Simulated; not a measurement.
A relaxed database cell of SiO₂: P4₃2₁2 (No. 96), tP12; a = b = 5.030 Å, c = 7.013 Å, α = β = γ = 90.00°; Si 4a (0.202, 0.202, 0.000); O 8b (0.399, 0.260, 0.178). Computed with PBEsol (plane waves to 420 eV, PAW, scalar-relativistic). Element references, the lowest calculated here: Si (Fd-3m), O (C2/m, ferromagnetic, forced by one molecule a cell; α-O2 is antiferromagnetic); gases are represented by their molecular solids.

Give the formation energy of this P4₃2₁2 form of SiO2 from the elements at the level PBEsol.

-2.85 eV/atom.

A lower structure of this composition may exist. Known forms of SiO2 include space group No. 92, 136, 152, 154.

Static energies, no anion corrections, no zero-point energy. Values are rounded to 0.01 eV/atom. Not shown to be the ambient phase of their composition (a lower form may be missing, and a cell relaxed within its start's symmetry can be a saddle point): SiO2 (P4₃2₁2). The compounds carry no spin polarisation.
